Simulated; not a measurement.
Problem. NaNbO3 in space group Pnma (No. 62; Na on 4c, Nb on 4a, O on 4c, O on 8d) is relaxed with LDA (plane waves, PAW). What lattice parameters of the conventional cell result?

Solution. a = 5.470 Å, b = 7.681 Å, c = 5.381 Å.

Problem. Give the free coordinates with the occupied sites.

Solution. In one choice of origin and axes:

| atom | site | symmetry | x | y | z |
|---|---|---|---|---|---|
| Na | 4c | .m. | 0.0318 | 0.7500 | 0.4937 |
| Nb | 4a | -1 | 0.0000 | 0.0000 | 0.0000 |
| O | 4c | .m. | 0.0176 | 0.2500 | 0.0771 |
| O | 8d | 1 | 0.2093 | 0.0398 | 0.7079 |

Problem. Is it a metal or does it have a gap at this level?

Solution. A gap of 2.20 eV.

The cell was relaxed with LDA under the symmetry of its start. At this level the phase is dynamically unstable (imaginary phonons). The run is not spin-polarised. Spin–orbit coupling is left out wherever it is not named.

Potentials: the later of the program's two PAW sets.
